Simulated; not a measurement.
LiBeSb:
```yaml
crystal:
  lattice:
    - [4.16137, 0.00000, 0.00000]
    - [-2.08069, 3.60385, 0.00000]
    - [0.00000, 0.00000, 6.77125]
  atoms:
    - { symbol: Li, position: [0.00000, 0.00000, 0.65457] }
    - { symbol: Li, position: [0.00000, 0.00000, 0.15457] }
    - { symbol: Be, position: [0.66667, 0.33333, 0.50600] }
    - { symbol: Be, position: [0.33333, 0.66667, 0.00600] }
    - { symbol: Sb, position: [0.66667, 0.33333, 0.88944] }
    - { symbol: Sb, position: [0.33333, 0.66667, 0.38944] }
```

x, y and z are the axes in which the lattice vectors are written.

Q: Give the proper piezoelectric stress tensor with relaxed ions from r²SCAN (plane waves, PAW).

A: In C/m², rows x, y, z, Voigt columns; mesh uncertainty up to 0.00.
```
 0.00   0.00   0.00   0.00  -0.01   0.00
 0.00   0.00   0.00  -0.01   0.00   0.00
 0.31   0.31  -0.77   0.00   0.00   0.00
```

The elastic tensor of the same run (GPa):

```
 133  30.6  17.6   0.0   0.0   0.0
30.6   133  17.6   0.0   0.0   0.0
17.6  17.6   127   0.0   0.0   0.0
 0.0   0.0   0.0  47.0   0.0   0.0
 0.0   0.0   0.0   0.0  47.0   0.0
 0.0   0.0   0.0   0.0   0.0  51.2
```

Q: Convert to strain constants d = e·S.

A: In pC/N:
```
 0.0   0.0   0.0   0.0  -0.3   0.0
 0.0   0.0   0.0  -0.3   0.0   0.0
 2.6   2.6  -6.8   0.0   0.0   0.0
```

Space group P6_3mc. The first step of the workflow began from a Materials Project structure, measured or hypothetical; the Crystallography Open Database files this formula in space group No. 186, but the cells were not matched. Its standing as an ambient phase is unchecked. The cell was relaxed with r²SCAN under the symmetry of its start; of distortions, only those at the zone centre were tested. Scalar-relativistic: spin–orbit coupling is off unless named, which matters more the heavier the elements.

Potentials: the later of the program's two PAW sets.
